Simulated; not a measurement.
## Structure map: energy, volume and gap of polymorphs

Candidates compared on computed values. Relaxing one composition in several structure types shows which are competitive, which pressure would favour, and how volume and gap change with structure.

The yardstick is SnSi, cinnabar type, P6₂22: a cell built as cinnabar, which is trigonal, but with the higher, hexagonal symmetry P6₂22 once relaxed, so no longer true cinnabar. The reference is the lowest phase computed, which need not be the stable form in nature.

Levels of theory: energy: PBE, total energy at 0 K with the change to a 700 eV cutoff added (comparable within one formula alone); volume per atom: PBE, relaxed cell; gap: PBE; bulk modulus: PBE, equation-of-state fit.

Model: ΔE = E − E_ref; ΔV = V − V_ref; temperature scale ΔE/k_B = 11.605 K/meV × ΔE.

| crystal | E (eV/atom) | V (Å³/atom) | gap (eV) | B₀ (GPa) | ΔE (meV/atom) | ΔV (Å³/atom) | ΔE/k_B (K) |
|---|---|---|---|---|---|---|---|
| SnSi, cinnabar type, P6₂22, reference | −3329.702 | 25.06 | 0.00 | 59.0 | 0.0 | 0.00 | 0 |
| SnSi, rock salt | −3329.666 | 22.56 | 0.00 | 66.4 | 36.0 | −2.50 | 420 |
| SnSi, NiAs type | −3329.619 | 22.89 | 0.00 | 59.1 | 83.0 | −2.17 | 960 |
| SnSi, WC type, P-6m2 | −3329.588 | 23.10 | 0.00 | – | 114.0 | −1.96 | 1300 |

Started from generated or typed cells, with no claim that the phase is known: SnSi, cinnabar type, P6₂22; SnSi, rock salt; SnSi, NiAs type; SnSi, WC type, P-6m2. No gap (0.00) means none at this level, which can close a small real gap. Spin–orbit coupling is left out unless named.

Arithmetic for SnSi, NiAs type:

1. ΔE = 1000 × (−3329.619 − (−3329.702)) = 83.0 meV/atom
2. ΔV = 22.89 − 25.06 = −2.17 Å³/atom
3. ΔE/k_B: 11.605 × 83.0 = 960 K

In order of ΔE, lowest first: SnSi, cinnabar type, P6₂22 (0.0 ± 5.0), SnSi, rock salt (36.0 ± 5.0), SnSi, NiAs type (83.0 ± 5.0), SnSi, WC type, P-6m2 (114.0 ± 5.0). The ± follows from allowances picked for this note (energy 0.004 eV/atom, 3 meV/atom on the figure itself), carried to first order and added in quadrature, each row's own inputs moving alone; ≈ joins neighbours closer than their two ± added in quadrature.

The trade-off between low ΔE and low volume per atom leaves these rows undominated: SnSi, cinnabar type, P6₂22 (0.0, 25.06); SnSi, rock salt (36.0, 22.56). The reference is on the front.

Denser than the reference, so favoured by pressure; with fixed volumes the enthalpies cross at P ≈ 0.1602 ΔE/|ΔV|: SnSi, rock salt 0.1602 × 36.0/2.50 = 2.3 GPa, SnSi, NiAs type 0.1602 × 83.0/2.17 = 6.1 GPa, SnSi, WC type, P-6m2 0.1602 × 114.0/1.96 = 9.3 GPa. Each is against the reference alone, so another phase may come first, and differences in compressibility move them.

Vibrational free energy is left out, and phases that are not shown could lie lower. Zinc blende, the tetrahedral structure expected to be lowest for Si with Sn, is not among the rows, so the pressures above compare metastable phases. Rows are a sample of the computed phases of this formula. Limits of the draw: a spread of over 30 meV/atom, none over 0.9 eV/atom above the reference, within 8 meV/atom of the lowest or within 3 meV/atom of a neighbour. As a rule kept out of such tables: 4f compounds, open-shell compounds run without a Hubbard term, cells found unstable in the tests at hand, cells close to a higher symmetry, and runs set to a pressure or over 12 % in volume from the crystal's fullest run. A dash marks a value that is not given here.
